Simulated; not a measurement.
CrCuO2 (delafossite type, space group R-3m)

```xyz
4
Lattice="1.4819 0.8556 5.6401 -1.4819 0.8556 5.6401 0.0000 -1.7111 5.6401" Properties=species:S:1:pos:R:3 pbc="T T T"
Cu     0.0000     0.0000     0.0000
Cr     0.0000     0.0000     8.4602
O      0.0000     0.0000     1.8295
O      0.0000     0.0000    15.0910
```

In each cell atom 3 (O, nearest neighbour Cu at 1.829 Å; its periodic images, 2.96 Å or more away, move with it) moves by s·(0.707, 0.707, 0.000) (along Cartesian [110]), the rest being held.

All values below come from PBEsol (plane waves to 420 eV, PAW, scalar-relativistic). k mesh 10×10×10 (Γ-centred), Fermi-Dirac smearing 0.05 eV. The energy includes the smearing's −TS. As the smearing reaches across the gap at some points, energies and forces of such displacements shift with the k mesh and the smearing. CrCuO2 is run spin-polarised and with no Hubbard U. CrCuO2 was relaxed with its symmetry unable to fall. Relaxed CrCuO2 ends ferromagnetic. Other magnetic orders were not checked, so this need not be the ground state. ΔE is measured from the undisplaced structure.

The scan covers s from -0.550 to 0.550 Å in 11 points.

**Question.** Is this a single well or a double well?

**Answer.** A single well with its minimum at or next to zero displacement.

**Question.** Is the energy the same for displacements of ±0.550 Å, and if not, which side lies higher?

**Answer.** Not even: the negative side lies higher at ±0.550 Å. With its periodic images moving along, the atom's site symmetry in this cell is 3m.

**Question.** What force acts on the atom along the line at s = -0.550 Å?

**Answer.** 9.52 eV/Å.

**Question.** What is the energy change at s = 0.550 Å?

**Answer.** 1234 meV/cell.

**Question.** What is the force constant k = d²E/ds² of this move at s = 0?

**Answer.** 11.0 eV/Å².

(For displaced atoms, the force is minus the slope of the energy, and its curvature is a force constant, which sets phonon frequencies.)
